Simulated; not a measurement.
SnSe in space group Cmcm (No. 63; Sn on 4c, Se on 4c), DFT-PBE with PAW potentials, all energies at zero smearing, with the estimated change up to a 700 eV cutoff added, with one set of potentials and settings (totals compare only within such a set). Cell of 4 atoms (2 Sn, 2 Se): -22988.061 eV.

```csv
element,reference phase,E (eV/atom)
Sn,"Fd-3m, 2 atoms in the cell",-6024.2128
Se,"P3_121, 3 atoms in the cell",-5469.0798
```

Formation energy per atom, worked out: (-22988.061 − 2×(-6024.2128) − 2×(-5469.0798))/4 = -0.369 eV/atom (-36 kJ per mol of atoms), at 0 K, without zero-point energy or fitted corrections.

This is a known high-temperature phase of the composition, computed here at zero pressure and temperature. Symmetry was held in the PBE relaxation; its stability against distortions is not shown here. A crystal of weakly bound layers computed without a dispersion correction: the cell and the soft elastic constants depend strongly on that. The references are the lowest solids computed at this level, not always the standard phases. Scalar-relativistic: spin–orbit coupling is off unless named, which matters more the heavier the elements.

Potentials: the later of the program's two PAW sets.
